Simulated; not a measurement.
With DFT-r²SCAN with PAW potentials, Li in the fcc (Cu type) structure (Fm-3m) relaxes to a = 4.377 Å. Li has 12 nearest neighbours from 3.09 Å (cuboctahedral).

Electronic character: metallic (no gap).

The workflow started from a Materials Project entry (that database holds measured and hypothetical structures alike); the Crystallography Open Database files this formula in space group No. 225, but the cells were not matched. It is not the phase usual at ambient conditions (space group No. 229). Symmetry was held in the r²SCAN relaxation; its stability against distortions is not shown here.

Potentials: the later of the program's two PAW sets.
